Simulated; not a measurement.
This cell of TiPbO3 (tetragonal-perovskite type, space group P4mm) is off equilibrium:

```yaml
crystal:
  lattice:
    - [3.88396, 0.00000, 0.00000]
    - [0.00000, 3.88396, 0.00000]
    - [0.00000, 0.00000, 4.38281]
  atoms:
    - { symbol: Ti, position: [0.50000, 0.50000, 0.46630] }
    - { symbol: Pb, position: [0.00000, 0.00000, 0.00664] }
    - { symbol: O, position: [0.50000, 0.50000, 0.87880] }
    - { symbol: O, position: [0.50000, 0.00000, 0.37713] }
    - { symbol: O, position: [0.00000, 0.50000, 0.37713] }
```

Level of theory: PBEsol (plane waves to 420 eV, PAW, scalar-relativistic). k mesh 9×9×8 (Γ-centred), Fermi-Dirac smearing 0.05 eV. The energy includes the smearing's −TS. Compression counts positive. As the atoms are clamped, bonds stretch with the cell, which overstates energies and stresses. Spin-orbit coupling is left out, though Pb is heavy. The PAW data are the program's earlier set. TiPbO3 is run without spin polarisation. TiPbO3 was relaxed with its symmetry unable to fall.

**Question.** Give the stress tensor in GPa and the pressure.

**Answer.** 
```
   -5.3      0.0      0.0
    0.0     -5.3      0.0
    0.0      0.0     -7.7
```
The pressure, a third of the trace, is -6.1 GPa.

**Question.** It is the relaxed cell deformed to V/V₀ = 1.040, (c/a)/(c/a)₀ = 1.020, c along z, fractional positions held. What is its energy relative to the relaxed cell?

**Answer.** 11.4 meV/atom.

(A scan under strain: stresses follow from slopes of the energy per volume, elastic moduli from its curvatures.)
